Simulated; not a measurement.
N (P6_3/mmc), relaxed with LDA (plane waves, PAW): a = b = 3.5196 Å, c = 6.8403 Å, α = β = 90.00°, γ = 120.00°.

| Quantity | Result |
|---|---|
| gap (eV) | 6.40 |

Task: The same phase is relaxed and computed with r²SCAN+D4 in the same code. What are the cell and these values now?

Result: a = b = 3.6856 Å, c = 7.7758 Å, α = β = 90.00°, γ = 120.00°.

* **gap (eV)**: 7.91

Not the usual ambient phase: N, P6_3/mmc (N on 4f). Gas or liquid at ambient conditions: N, P6_3/mmc (N on 4f). Weakly bound layers, chains or molecules computed without a dispersion correction, so cells and soft constants are ill determined: N, P6_3/mmc (N on 4f) with LDA. All cells were relaxed under the symmetry of their starts (and spin orders); stability against distortions was not tested throughout.

Potentials: the later of the program's two PAW sets.

The program is a plane-wave DFT code.
